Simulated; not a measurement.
Mo2CTe2:
```xyz
5
Lattice="3.2596 0.0000 0.0000 -1.6298 2.8229 0.0000 0.0000 0.0000 39.0000" Properties=species:S:1:pos:R:3 pbc="T T F"
Te     0.0000     0.0000    16.3363
Mo     1.6298     0.9410    18.3410
C      0.0000     0.0000    19.5000
Mo     0.0000     1.8819    20.6590
Te     0.0000     0.0000    22.6637
```
Free-standing layer in the xy plane with vacuum along z and no interaction between images.

In-plane strain on the r²SCAN+D4-relaxed layer, atoms relaxed; DFT-r²SCAN+D4 with PAW potentials. Strained cells keep their symmetry and size, so buckling under compression is not allowed; words on stability below refer to the unstrained layer.

```tsv
strain x / y (%)	ΔE (meV/atom)	tension xx (N/m)	tension yy (N/m)	thickness (Å)	work function (eV)
-4 / -4	…	…	…	…	…
-2 / -2	…	…	…	…	…
-1 / 0	1.3	-2.32	-0.60	6.35	3.88
0 / 0	0.0	0.00	0.00	6.33	3.91
1 / 0	1.2	2.12	0.59	6.30	3.93
2 / 2	12.2	5.04	5.04	6.23	4.01
4 / 4	45.8	8.98	8.98	6.14	4.10
```

Q: Fill in the missing entries.

A: 
- -4 / -4, ΔE (meV/atom): 57.9
- -4 / -4, tension xx (N/m): -13.95
- -4 / -4, tension yy (N/m): -13.95
- -4 / -4, thickness (Å): 6.52
- -4 / -4, work function (eV): 3.67
- -2 / -2, ΔE (meV/atom): 13.6
- -2 / -2, tension xx (N/m): -6.21
- -2 / -2, tension yy (N/m): -6.21
- -2 / -2, thickness (Å): 6.43
- -2 / -2, work function (eV): 3.80

Space group P-3m1 (M2XT2 MXene (hcp sites)-type). The layer was typed in or built on a layer type; whether it exists free-standing was not checked. The cell was relaxed with r²SCAN+D4 under the symmetry of its start; its stability against distortions is not shown here. The run is not spin-polarised. Spin–orbit coupling is left out wherever it is not named.

Potentials: the later of the program's two PAW sets.
